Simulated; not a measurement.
# Ba2N as a free-standing sheet: computed properties

Ba₂N:
```xyz
3
Lattice="3.9538 0.0000 0.0000 -1.9769 3.4241 0.0000 0.0000 0.0000 32.0000" Properties=species:S:1:pos:R:3 pbc="T T F"
Ba     1.9769     1.1414    14.5028
N      0.0000     0.0000    16.0000
Ba     0.0000     2.2827    17.4972
```
The layer is periodic in x and y and isolated along z.

Method: the unnamed program at the r²SCAN+D4 level (PAW). Lattice and atoms are relaxed at this level; other levels are named.

### Structure

In-plane lattice: a = 3.954 Å
Distance between the outermost nuclei: 2.99 Å

### Electronic structure

Electronic character: metallic
Work function: 3.16 eV
Gap with spin–orbit coupling: none

### Charges

Bader charges: Ba +0.91, N -1.83 e

Space group P-3m1 (1T M2X-type). The layer was typed in or built on a layer type; whether it exists free-standing was not checked. The cell was relaxed with r²SCAN+D4 under the symmetry of its start; its stability against distortions is not shown here. With an odd number of electrons in the cell and no spin polarisation, the count alone makes it a metal. Spin–orbit coupling is left out wherever it is not named.

Potentials: the later of the program's two PAW sets.
